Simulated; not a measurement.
Starting cell, SnS$_{2}$ (CdI2 type):

```yaml
crystal:
  lattice:
    - [7.25207, 0.00000, 0.00000]
    - [-1.81302, 3.14024, 0.00000]
    - [0.00000, 0.00000, 5.57350]
  atoms:
    - { symbol: Sn, position: [0.00000, 0.00000, 0.00000] }
    - { symbol: Sn, position: [0.50000, 0.00000, 0.00000] }
    - { symbol: S, position: [0.16667, 0.66667, 0.26443] }
    - { symbol: S, position: [0.66667, 0.66667, 0.26443] }
    - { symbol: S, position: [0.33333, 0.33333, 0.73557] }
    - { symbol: S, position: [0.83333, 0.33333, 0.73557] }
```

In each cell atom 1 (Sn, nearest neighbour S at 2.560 Å; its periodic images, 3.6 Å or more away, move with it) moves by s·(0.577, 0.577, 0.577) (along Cartesian [111]), the rest being held.

Method: PBEsol-D3(BJ) (plane waves to 420 eV, PAW, scalar-relativistic). k mesh 9×9×5 (Γ-centred), Fermi-Dirac smearing 0.05 eV. Energies are smeared free energies. SnS2 was relaxed with its symmetry unable to fall. ΔE is measured from the undisplaced structure.

```tsv
s (Å)	ΔE (meV/cell)
-0.260	withheld
-0.208	313
-0.156	175
-0.104	78
-0.052	19
0.000	0
0.052	19
0.104	78
0.156	175
0.208	313
0.260	withheld
```

Question: Fit an even polynomial form (powers 2, 4) to the given rows and predict ΔE at s = 0.260.

Answer: Least squares on the 9 given rows: ΔE = (7156)·s² + (1794)·s⁴, in meV/cell with s in Å; root-mean-square residual 0.3 meV/cell. At 0.260 the fit gives 492 meV/cell; the calculation gives 490 meV/cell, so the extrapolation is off by 2 (+0.4 %). The quadratic term alone would give 484 meV/cell.

(A displaced cell: forces are minus the slopes of the energy, force constants its curvatures, and phonons follow from these.)
